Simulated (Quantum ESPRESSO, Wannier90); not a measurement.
**ZrS (P4/nmm), plane waves to Wannier functions**

```xyz
4
Lattice="3.5877 0.0000 0.0000 0.0000 3.5877 0.0000 0.0000 0.0000 5.5991" Properties=species:S:1:pos:R:3 pbc="T T T"
Zr     0.0000     1.7939    -1.0254
Zr     1.7939     0.0000     1.0254
S      0.0000     1.7939     1.6905
S      1.7939     0.0000    -1.6905
```

Materials Project entry mp-7859; symmetrised, unrelaxed at this level. COD (Crystallography Open Database) has the formula in 2 space groups, this one among them (matched by group alone). Computed values, not measurements, from PBEsol: Quantum ESPRESSO (norm-conserving PseudoDojo potentials, cutoff 53 Ry, no spin polarisation, no spin-orbit coupling) on a Γ-centred 8×8×6 mesh, then Wannier90. Density: 8×8×6 mesh, cold smearing 0.01 Ry.

A tight-binding model is made by disentanglement and projection with no localisation steps (num_iter = 0), so the 16 orbitals stay atom-like: hydrogen-like Zr: d; S: p, axes along x, y, z; frozen window up to 1.50 eV relative to the Fermi level. It follows pw.x to 5.0 meV rms for states up to 1.0 eV relative to the Fermi level. Matrix elements depend on this choice of orbitals and windows.

**Question.** Which pairs of orbitals on different sites are coupled most strongly? Give distance, modulus and how many such pairs a cell has.

**Answer.** 
```csv
orbital,orbital,distance of the centres (Å),modulus (eV),pairs
S pz,Zr dz2,2.88,1.68,2
S pz,Zr dz2,2.72,1.64,2
S px,Zr dxy,2.62,1.05,8
S py,Zr dxy,2.62,1.04,8
S py,Zr dyz,2.58,1.00,2
S px,Zr dxz,2.58,1.00,2
Zr dx2-y2,Zr dx2-y2,3.59,0.69,4
Zr dxz,Zr dyz,3.10,0.66,8
S py,Zr dx2-y2,2.62,0.64,8
S px,Zr dx2-y2,2.62,0.64,8
S pz,Zr dxy,2.63,0.63,8
S py,S py,3.59,0.58,2
S px,S px,3.59,0.58,2
S pz,Zr dz2,2.59,0.56,8
S pz,Zr dyz,2.66,0.52,8
S pz,Zr dxz,2.66,0.52,8
S px,Zr dyz,2.66,0.51,8
S py,Zr dxz,2.66,0.51,8
S px,Zr dxz,3.02,0.41,2
S py,Zr dyz,3.02,0.41,2
S py,Zr dyz,2.66,0.40,8
S px,Zr dxz,2.66,0.40,8
S py,Zr dz2,2.59,0.39,8
S px,Zr dz2,2.59,0.39,8
Zr dxz,Zr dxz,3.59,0.35,2
Zr dyz,Zr dyz,3.59,0.35,2
S px,S pz,3.37,0.35,8
S py,S pz,3.37,0.35,8
Zr dx2-y2,Zr dx2-y2,3.28,0.32,4
Zr dyz,Zr dyz,3.10,0.30,4
```
